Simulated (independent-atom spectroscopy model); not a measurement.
Angle-resolved photoemission from 0.98 nm Al on MgO

Calculated: angle-resolved photoelectron peak ratio of a uniform film on a substrate, with effective attenuation lengths from TPP-2M inelastic mean free paths (nominal band gaps) corrected for elastic scattering by the single-scattering albedo, Dirac-Hartree-Slater cross sections, magic-angle geometry in the dipole approximation. Angles are from the surface normal. Film Al (2.39 g/cm³) on MgO (3.58 g/cm³), photon energy 1486.7 eV, peaks Al 2s (film) and Mg 1s (substrate).

Attenuation lengths: 2.88 nm for the film peak in the film, 0.567 nm for the substrate peak in the film and 0.545 nm in the substrate.

The ratio is R = R∞·[1 − exp(−d/(L_f cos θ))]/exp(−d/(L_s cos θ)), with L_f and L_s the first two lengths and R∞ = 0.3473 the ratio of the bulk signals, which holds the third.

| emission angle (°) | film/substrate ratio |
| --- | --- |
| 0 | 0.564 |
| 10 | 0.587 |
| 20 | 0.664 |
| 30 | 0.830 |
| 40 | 1.19 |
| 45 | 1.53 |
| 50 | 2.10 |
| 55 | 3.16 |
